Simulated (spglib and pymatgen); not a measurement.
## WO3: a form to analyse

Space group P2₁/c (No. 14); a = 7.548 Å, b = 7.384 Å, c = 7.732 Å, α = γ = 90.00°, β = 91.14°

```tsv
atom	site	symmetry	x	y	z
W	4e	1	0.4762	0.2488	0.2203
W	4e	1	0.0211	0.7427	0.2189
O	4e	1	0.9917	0.2125	0.0062
O	4e	1	0.4906	0.2143	0.4944
O	4e	1	0.0358	0.9994	0.2870
O	4e	1	0.5365	0.4982	0.2848
O	4e	1	0.7422	0.2146	0.2531
O	4e	1	0.2419	0.2885	0.2479
```

### Question
Which reflections appear in the electron diffraction pattern down [110]?

### Answer
one of each Friedel pair, out to 0.64 1/Å (kinematic intensities, thin crystal, no double diffraction; above 0.5 % of the strongest):

```csv
hkl,g (1/Å),d (Å),I (%)
002,0.259,3.865,100
1 -1 -2,0.319,3.139,7.9
1 -1 2,0.323,3.098,8.4
2 -2 0,0.379,2.639,31
1 -1 -3,0.429,2.328,1.8
1 -1 3,0.434,2.303,1.3
2 -2 -2,0.456,2.194,3.7
2 -2 2,0.462,2.165,5.6
004,0.517,1.933,52
1 -1 -4,0.549,1.823,14
1 -1 4,0.554,1.807,15
3 -3 -1,0.581,1.721,0.5
3 -3 1,0.585,1.710,0.8
3 -3 -2,0.621,1.610,2.1
3 -3 2,0.628,1.593,2.9
2 -2 -4,0.637,1.570,5.7
```

The structure is the DFT-relaxed one (GGA, GGA+U or r2SCAN) of Materials Project entry mp-825726. By spglib and pymatgen, symprec 0.01 Å.
